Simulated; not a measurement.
**Question.** LiIn in space group Fd-3m (No. 227; Li on 8a, In on 8b) is relaxed with r²SCAN in a plane-wave PAW code. What lattice parameters of the conventional cell result?

**Answer.** a = 6.825 Å.

The first step of the workflow began from a Materials Project structure, measured or hypothetical; the Crystallography Open Database files this formula in space group No. 227, but the cells were not matched. Its standing as an ambient phase is unchecked. The cell was relaxed with r²SCAN under the symmetry of its start; whether a distortion lowers the energy is not shown.

Potentials: the later of the program's two PAW sets.
